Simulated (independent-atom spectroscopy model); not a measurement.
Calculated: angle-resolved photoelectron peak ratio of a uniform film on a substrate, with effective attenuation lengths from TPP-2M inelastic mean free paths (nominal band gaps) corrected for elastic scattering by the single-scattering albedo, Dirac-Hartree-Slater cross sections, magic-angle geometry in the dipole approximation. Angles are from the surface normal. Film TiO₂ (3.82 g/cm³) on Si (2.33 g/cm³), photon energy 1486.7 eV, peaks O 1s (film) and Si 2s (substrate).

Attenuation lengths: 1.80 nm for the film peak in the film, 2.40 nm for the substrate peak in the film and 2.75 nm in the substrate.

Question: The model is R = R∞·[1 − exp(−d/(L_f cos θ))]/exp(−d/(L_s cos θ)), with L_f and L_s the lengths of the film and substrate peaks in the film, and R∞ = 2.299 the ratio of the two bulk signals. How thick is the film?

| emission angle (°) | film/substrate ratio |
| --- | --- |
| 0 | 25.8 |
| 10 | 26.9 |
| 20 | 30.4 |
| 30 | 38.3 |
| 40 | 56.0 |
| 45 | 73.4 |
| 50 | 104 |
| 55 | 166 |

Answer: d = 5.9 nm. At normal emission 1 − exp(−d/L_f) = 0.962 and exp(−d/L_s) = 0.0857, which gives R ≈ 25.8.
